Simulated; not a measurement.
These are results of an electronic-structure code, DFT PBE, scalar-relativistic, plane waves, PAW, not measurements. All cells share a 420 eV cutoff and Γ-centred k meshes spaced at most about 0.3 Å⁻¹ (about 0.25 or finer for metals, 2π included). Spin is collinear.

All energies are static (0 K, no zero-point motion).

Two forms of Cu2NiO3 were relaxed alike.

A. (parallel moments up to 1.1 μB)

```
CELL_PARAMETERS angstrom
5.24905 0.00000 0.00000
-2.62452 4.54581 0.00000
0.00000 0.00000 2.69883
ATOMIC_POSITIONS crystal
Cu 0.66667 0.33333 0.50000
Cu 0.33333 0.66667 0.50000
Ni 0.00000 0.00000 0.50000
O 0.50000 0.00000 0.00000
O 0.00000 0.50000 0.00000
O 0.50000 0.50000 0.00000
```

B. (opposed, unequal moments (Ni +1.4, Cu -0.2, O +0.4, O -0.3 μB) on the magnetic atoms, averaged by element; signs in the order of the file + 0 0 + + −)

```
CELL_PARAMETERS angstrom
2.62353 0.00000 0.00000
0.00000 2.62353 0.00000
0.00000 0.00000 7.94037
ATOMIC_POSITIONS crystal
Ni 0.50000 0.50000 0.00000
Cu 0.50000 0.50000 0.33687
Cu 0.50000 0.50000 0.66313
O 0.00000 0.00000 0.84600
O 0.00000 0.00000 0.15400
O 0.00000 0.00000 0.50000
```

Question: Which would you expect to be lower, and how large is the difference?

Answer: B is lower, by 211 meV/atom. A has space group P6/mmm (No. 191), 10.7 Å³/atom and no gap on its mesh; B has Ni and Cu ordered on caesium chloride sites, space group P4/mmm (No. 123), 9.1 Å³/atom and no gap. Counting O atoms around Cu and Ni (those within 1.25 times the shortest such distance or 1.15 times the sum of covalent radii, 1.27 where that leaves under three; the shortest distance is added where it exceeds 1.18 times the sum of covalent radii), A has Cu 6, Ni 12 from 3.0 Å and B has Cu 8, Ni 8. Their magnetic states differ too, which can make part of the margin. The denser one is the lower, and pressure would at first widen the difference. In A, around Cu lie 6 O at 2.03 Å, 2 Cu at 2.70 Å, 3 Ni at 3.03 Å and 3 Cu at 3.03 Å; Ni is surrounded by 2 Ni at 2.70 Å, 12 O at 2.95 Å and 6 Cu at 3.03 Å; O has 4 Cu at 2.03 Å, 6 O at 2.62–2.70 Å and 4 Ni at 2.95 Å. In B, Ni is surrounded by 8 O at 2.22 Å, 4 Ni at 2.62 Å and 2 Cu at 2.67 Å; around Cu lie 8 O at 2.26–2.36 Å, 5 Cu at 2.59–2.62 Å and 1 Ni at 2.67 Å; O on a site of symmetry 4mm has 4 Ni at 2.22 Å, 4 Cu at 2.36 Å, 1 O at 2.45 Å and 5 O at 2.62–2.75 Å; 1 more site not described. Both come from invented guesses.

In such compounds of Cu and Ni a zero gap at this level may well be an artefact, since no Hubbard U is applied. The magnetic state reached may not be the lowest. Cells relaxed within their symmetry can be saddle points. Some candidate types were left out of the draw beforehand, so a known form may be missing.
